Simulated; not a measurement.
SnCl2 (3R-MoS2 type), relaxed with r2SCAN+rVV10, was run in a PAW code under altered settings. All numbers are computed, without spin polarisation but where a row says otherwise.

```xyz
3
Lattice="2.0039 1.1570 6.2438 -2.0039 1.1570 6.2438 0.0000 -2.3139 6.2438" Properties=species:S:1:pos:R:3 pbc="T T T"
Sn    0.0000    0.0000    0.0016
Cl    0.0000    0.0000    7.9443
Cl    0.0000    0.0000    4.5419
```

The base run's other keys:
```yaml
kpoints:
  mp_grid: { grid: [6, 6, 6] }
hamiltonian:
  xc: pbe
scf:
  occupations: { method: fixed }
  n_extra_bands: 4
```

It takes 7 iterations with 1683 plane waves at 420 eV and 32 k points, and leaves a mean stress of +1.79 GPa. The gap over this mesh is 2.515 eV. It ran on 4 threads of Arm Neoverse N1, on a shared host.

Outcomes, with energy and stress as changes against the base:
```csv
setting,outcome,ΔF (meV/atom),Δ mean stress (GPa),gap on the mesh (eV),iterations,wall time
scf.occupations: methfessel_paxton 0.001,converged,0.0,0.00,2.515,7,2.6 s
scf.mixing.ndim: 1,converged,0.0,0.00,2.515,17,3.7 s
scf.occupations: tetrahedron,"converged, warned",0.0,–,2.515,7,2.5 s
scf.occupations: fermi_dirac 0.5,converged,-32,-0.04,2.532,7,2.6 s
basis.ecutwfc: 350,"converged, warned",+1.8,+0.01,2.515,7,1.9 s
scf.mixing.beta: 1.0,converged,0.0,0.00,2.516,7,2.5 s
scf.occupations: methfessel_paxton 0.2,converged,0.0,0.00,2.515,7,2.5 s
accuracy: low,converged,0.0,0.00,2.515,7,2.5 s
"kpoints.mp_grid.grid: [3, 3, 3]",converged,+3.6,+0.03,2.789,7,0.94 s
scf.occupations: gaussian 0.05,converged,0.0,0.00,2.515,7,2.5 s
scf.eigensolver.kind: dense,cut off,–,–,–,1,66 s
basis.ecutwfc: 200,"converged, warned",+1885,+1.18,2.630,8,1.2 s
scf.n_extra_bands: 1,converged,0.0,0.00,2.515,7,2.5 s
hamiltonian.pseudopotentials: ultrasoft,refused,–,–,–,–,0.02 s
```
A dash marks a value that wasn't obtained or can't be compared. «Cut off» means the job's short time limit, which needn't be the setting's fault. Stress is positive in compression. The base took 3.4 s.

- scf.occupations: tetrahedron. Warned: band table not solved further, tetrahedron derivatives may miss energy slope.
- scf.occupations: fermi_dirac 0.5. The free energy moves by -32 meV an atom, the mean stress by -0.04 GPa (single components by up to 0.4) and the gap on the mesh by +0.017 eV (to 2.532). The term −TS is -137 meV an atom. A width of 0.5 eV moves electrons across a gap of 2.52 eV: this is no longer the ground state.
- basis.ecutwfc: 350. 1261 plane waves in place of 1683. The free energy moves by +1.8 meV an atom, the mean stress by +0.01 GPa and the gap on the mesh by 0.000 eV (to 2.515). The basis is too small: these are errors of the cutoff. Warned: cutoff below recommended.
- kpoints.mp_grid.grid: [3, 3, 3]. The free energy moves by +3.6 meV an atom, the mean stress by +0.03 GPa (single components by up to 0.3) and the gap on the mesh by +0.273 eV (to 2.789). The gap changes mostly because other points are sampled; a mesh that misses a band edge overestimates it. The mesh is too coarse.
- scf.eigensolver.kind: dense. It was cut off at its time limit, after 1 iteration (the base needs 7).
- basis.ecutwfc: 200. 549 plane waves in place of 1683. The free energy moves by +1885 meV an atom, the mean stress by +1.18 GPa and the gap on the mesh by +0.114 eV (to 2.630). The basis is too small: these are errors of the cutoff. Warned: cutoff below recommended.
- hamiltonian.pseudopotentials: ultrasoft. It is rejected at once. Error: YAML parse error: line 14 column 29: unknown variant `uspp`, expected one of nc, nc_fr, paw, paw_fr, all_electron

Within 1 meV an atom, 0.1 GPa and 0.005 eV of the base stay: scf.occupations: methfessel_paxton 0.001; scf.mixing.ndim: 1; scf.occupations: tetrahedron; scf.mixing.beta: 1.0; scf.occupations: methfessel_paxton 0.2; accuracy: low; scf.occupations: gaussian 0.05; scf.n_extra_bands: 1.

Spin-orbit coupling is left out, which matters wherever the heavy atoms make up the band edges.
